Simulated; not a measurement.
The relaxed structure here is a generated cell of SiAs: the first start was made by placing the elements on the sites of a structure type, and the end was not matched to a known phase here, so it may be hypothetical.

The end point of a relaxation of SiAs. Space group P6₃mc (No. 186). These are PBEsol (plane waves to 420 eV, PAW, scalar-relativistic) values and carry that method's errors.

```cif
data_As6Si6
_chemical_formula_sum 'As6 Si6'
_space_group_name_H-M_alt 'P63mc'
_space_group_IT_number 186
_space_group_name_Hall 'P 6c -2c'
_cell_length_a 4.25405
_cell_length_b 4.25405
_cell_length_c 15.91066
_cell_angle_alpha 90.000
_cell_angle_beta 90.000
_cell_angle_gamma 120.000
loop_
_atom_site_label
_atom_site_type_symbol
_atom_site_symmetry_multiplicity
_atom_site_Wyckoff_symbol
_atom_site_fract_x
_atom_site_fract_y
_atom_site_fract_z
_atom_site_occupancy
As1 As 2 a 0.00000 0.00000 0.01197 1
As2 As 2 b 0.66667 0.33333 0.34543 1
As3 As 2 b 0.33333 0.66667 0.17994 1
Si1 Si 2 a 0.00000 0.00000 0.36293 1
Si2 Si 2 b 0.66667 0.33333 0.19457 1
Si3 Si 2 b 0.33333 0.66667 0.02886 1
```

* **Volume per atom**: 20.78 Å³
* **Band gap**: zero (metallic)
* **Density of states at the Fermi level**: about 0.28 states/eV/atom (0.05 eV Fermi–Dirac broadening, 10×10×3 k-mesh)
* **Shortest distances**: As–Si 2.37 Å
* **k-mesh**: 10×10×3

Band energies at high-symmetry points (eV from the Fermi level; labels of this space group; no spin-orbit coupling), from −5 eV up to 1.3 eV:

```tsv
point	energies
Γ	-4.33 -4.08 -4.08 -3.88 -3.88 -3.59 -3.58 -3.58 -3.50 -3.27 -2.98 -2.98 -2.69 -2.69 -2.61 -2.13 -2.13 -1.81 -0.70 -0.67 0.10 0.68 0.68 1.05 1.05
M	-4.90 -4.82 -4.82 -4.57 -3.63 -3.56 -3.49 -2.76 -2.73 -2.61 -2.31 -2.05 -1.56 -1.34 0.15 0.33 0.72
K	-4.66 -4.66 -3.91 -3.91 -3.51 -2.35 -2.00 -2.00
A	-4.93 -4.93 -4.01 -4.01 -4.01 -4.01 -3.61 -3.61 -3.32 -3.32 -3.32 -3.32 -2.75 -2.75 -2.34 -2.34 -2.34 -2.34 -1.51 -1.51 -0.13 -0.13 0.83 0.83 0.83 0.83
L	-4.41 -4.41 -4.30 -4.30 -3.74 -3.74 -2.92 -2.92 -2.23 -2.23 -1.73 -1.73 -0.60 -0.60 0.40 0.40
H	-3.44 -3.44 -2.89 -2.89 -2.32 -2.32
```

No spin polarisation in the result.

The run could not lose the symmetry of its start, so the end can be a saddle point.
